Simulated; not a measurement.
Here is the system:

BaTiO$_{3}$:
```
CELL_PARAMETERS angstrom
      2.86318     1.65306     2.35632
     -2.86318     1.65306     2.35632
      0.00000    -3.30612     2.35632
ATOMIC_POSITIONS crystal
  Ba 0.99564 0.99564 0.99564
  Ti 0.48142 0.48142 0.48142
  O  0.51220 0.51220 0.02284
  O  0.02284 0.51220 0.51220
  O  0.51220 0.02284 0.51220
```

This is the PBE-relaxed structure. x, y and z are the axes in which the lattice vectors are written.

Q: All from plane-wave PAW PBE, unless another level is named. Predict the formation energy from the elements (no fitted shifts).

A: -3.09 eV/atom.

Q: Predict the smallest direct gap on the standard path.

A: 3.06 eV.

Q: Next, the hole effective mass?

A: 1.3, 1.3, 2.5 mₑ (principal values).

Q: And the conduction-band minimum?

A: off the standard path, at k = (-0.089, 0.021, 0.021).

Q: And the weight of the valence-edge state by species (Voronoi cells)?

A: O 98 %.

Q: What about the valence-band maximum?

A: at T.

Space group R3m. This is a known low-temperature phase of the composition, computed here at zero pressure and temperature. The PBE relaxation kept the symmetry of its start; its stability against distortions is not shown here. The run is not spin-polarised. The references are the lowest solids computed at this level, not always the standard phases (solids in place of the gases). Scalar-relativistic: spin–orbit coupling is off unless named, which matters more the heavier the elements.

Potentials: the later of the program's two PAW sets.
